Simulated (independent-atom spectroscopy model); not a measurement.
**X-ray reflectivity of Al / CuO / CoSi₂ / TiSi₂ / SiC**

Calculated: specular X-ray reflectivity by Parratt recursion with Névot-Croce roughness and Henke factors; no beam divergence or background; θ is the grazing angle of incidence, not 2θ. Photon energy 6930.3 eV; layers from the top.

| layer | density (g/cm³) | thickness (nm) | roughness of its top (nm) |
| --- | --- | --- | --- |
| Al | 2.39 | 29.8 | 0.52 |
| CuO | 6.25 | 2.89 | 0.7 |
| CoSi₂ | 4.32 | 4.34 | 0.29 |
| TiSi₂ | 3.93 | 8.71 | 0.27 |
| SiC | 3.21 | substrate | 0.55 |

```tsv
θ (°)	log₁₀ R
0.07	-0.01
0.09	-0.01
0.11	-0.01
0.13	-0.01
0.15	-0.02
0.17	-0.02
0.19	-0.02
0.21	-0.03
0.23	-0.04
0.25	-0.06
0.27	-0.13
0.29	-0.55
0.31	-0.26
0.33	-0.26
0.35	-0.47
0.37	-1.00
0.39	-1.25
0.41	-1.08
0.43	-1.07
0.45	-1.20
0.47	-1.42
0.49	-1.78
0.51	-2.30
0.53	-2.18
0.55	-1.77
0.57	-1.60
0.59	-1.60
0.61	-1.77
0.63	-2.10
0.65	-2.64
0.67	-2.88
0.69	-2.52
0.71	-2.29
0.73	-2.19
0.75	-2.20
0.77	-2.31
0.79	-2.54
0.81	-2.91
0.83	-3.07
0.85	-2.74
0.87	-2.49
0.89	-2.40
0.91	-2.44
0.93	-2.62
0.95	-2.95
0.97	-3.40
0.99	-3.45
1.01	-3.14
1.03	-2.95
1.05	-2.87
1.07	-2.90
1.09	-3.04
1.11	-3.31
1.13	-3.71
1.15	-3.80
1.17	-3.45
1.19	-3.21
1.21	-3.13
1.23	-3.20
1.25	-3.42
```

The reflectivity stays below one half from 0.35° on. Away from its ends the grid shows 7 minima deeper than 0.02 in log₁₀ R, and log₁₀ R is -3.4 at 1.25°.
